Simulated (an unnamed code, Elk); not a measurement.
Core-level binding energy of In in InPd

```
In Pd
1.0
     0.00000    3.27188    3.27188
     3.27188    0.00000    3.27188
     3.27188    3.27188    0.00000
In Pd
2 2
Direct
  0.00000 0.00000 0.00000
  0.50000 0.50000 0.50000
  0.25000 0.25000 0.25000
  0.75000 0.75000 0.75000
```

The cell is Materials Project entry mp-21215, used as a structure alone.

Level of theory: DFT with PBE, scalar-relativistic, in Elk 11.2.3 (with local patches); a Γ-centred 7×7×7 k mesh, Fermi–Dirac smearing of 0.082 eV, R·Kmax = 7, lmax = 8, sphere radii In 2.54, Pd 2.54 bohr, no spin polarisation. all-electron APW+lo with Dirac cores.

Elk's basis wasn't converged run by run.

Part or all of an electron is taken from a core state of atom 1 (In) and put into the lowest empty bands, so the cell stays neutral. The hole repeats at 4.6 Å and is shared by both spins, which makes its energy higher than that of a spin-polarised hole, most of all for deep s shells.

| hole | ground-state level below the Fermi level (eV) | ΔE per electron (eV) | level below the new Fermi level (eV) | valence charge drawn into the sphere (e) |
| --- | --- | --- | --- | --- |
| 0.50 in 3d5/2 | 425.18 | 432.99 | 441.03 | ? |
| 1.00 in 3d5/2 | 425.18 | 441.01 | 457.24 | 0.715 |
| 1.00 in 3d3/2 | 432.99 | 449.04 | 465.50 | 0.715 |

**Question.** What belongs in the row "0.50 in 3d5/2", column "valence charge drawn into the sphere (e)"?

**Answer.** 0.352.

**Question.** Which two entries should agree by Slater's transition-state argument, and do they?

**Answer.** The level at half a hole and the energy of the whole hole: 441.03 against 441.01 eV, a difference of 0.02 eV. The whole hole costs 15.8 eV more than the depth of the ground-state level.

**Question.** What spin–orbit splitting do the two whole holes give?

**Answer.** 8.03 eV, against 7.81 eV between the ground-state levels.

**Question.** What does the unnamed code give on PAW files with a hole dataset, in the same cell and mesh (cutoff 420 eV, files made under PBE, valence without spin)?

**Answer.** 3p 659.04 eV, 2p 3786.74 eV, 3d 443.45 eV. For p, d and f shells these are weighted means of the spin–orbit lines, which lie above the line of higher j. The two programs treat the hole's spin and the core's relativity in different ways, so their absolute values needn't agree.

The f density of states in the atom's sphere (states/eV, from each run's Fermi level), which dipole absorption from the hole's shell reaches:

```csv
E (eV),ground state,whole hole
-1.0,0.001,0.001
-0.5,0.001,0.001
0.0,0.001,0.001
0.5,0.001,0.001
1.0,0.001,0.002
1.5,0.001,0.002
2.0,0.003,0.002
2.5,0.003,0.006
3.0,0.002,0.005
3.5,0.006,0.005
4.0,0.006,0.006
4.5,0.006,0.009
5.0,0.007,0.010
5.5,0.010,0.011
6.0,0.010,0.011
6.5,0.010,0.013
7.0,0.010,0.016
7.5,0.012,0.019
8.0,0.015,0.019
8.5,0.016,0.022
9.0,0.018,0.019
9.5,0.021,0.019
```

Wall time of the runs with 4 atoms in the input: unnamed code (2 runs), 7.9 to 12 s each. They ran on one thread of Arm Neoverse V1. The times give a sense of scale. The hosts were shared, and the unnamed code was a development build.
